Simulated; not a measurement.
**How far is this Nb2Si2O from the hull?**

Computed with DFT PBE, scalar-relativistic, plane waves, PAW. Settings: cutoff 420 eV, Γ-centred meshes spaced at most about 0.3 Å⁻¹, and about 0.25 Å⁻¹ or finer for metals (2π included), Gaussian smearing. No spin polarisation.

Formation energies are uncorrected and refer to the elements' standard structures at the same level (O₂ as a molecule).

Temperature and zero-point effects are left out. A magnetic state wasn't ruled out in cells without spin, among them Nb2Si2O Cmmm.

The competitors are the elements and 16 reference phases of this chemical system (from databases or known types, among them Nb12O29, Nb2O3, Nb2O5, Nb2O7, Nb3O, Nb3Si, Nb3Si2, Nb4O5), relaxed at the same level; some compounds that the Crystallography Open Database lists (SiO3) aren't among them, so the margin is a lower bound.

The candidate was reached from: random cell.

```cif
data_structure
_symmetry_space_group_name_H-M 'Cmmm'
_symmetry_Int_Tables_number 65
_cell_length_a 6.1115
_cell_length_b 6.3190
_cell_length_c 3.6483
_cell_angle_alpha 90.000
_cell_angle_beta 90.000
_cell_angle_gamma 90.000
_cell_volume 140.89
loop_
_atom_site_label
_atom_site_type_symbol
_atom_site_symmetry_multiplicity
_atom_site_Wyckoff_symbol
_atom_site_fract_x
_atom_site_fract_y
_atom_site_fract_z
_atom_site_occupancy
Nb1 Nb 4 e 0.25000 0.25000 0.00000 1
Si1 Si 2 d 0.00000 0.00000 0.50000 1
Si2 Si 2 c 0.50000 0.00000 0.50000 1
O1 O 2 b 0.50000 0.00000 0.00000 1
```

The lowest competing mixture at this composition:

```tsv
phase	space group	source	share of atoms	ΔE_f (eV/atom)
NbSi2	P6_422 (No. 181)	COD	0.1286	-0.558
Nb5Si3	I4/mcm (No. 140)	COD	0.5714	-0.688
SiO2	I-42d (No. 122)	COD	0.3000	-2.786
```

Problem. What are the hull's energy here, the candidate's formation energy and its margin?

Solution. The hull lies at -1.301 eV/atom, the weighted sum of the last column. The candidate has -0.318 eV/atom, which is at least 0.98 eV/atom above it. The candidate matches no cell in the subsets of the Crystallography Open Database and the Materials Project at hand. A phase this far over the hull is unlikely to be made.
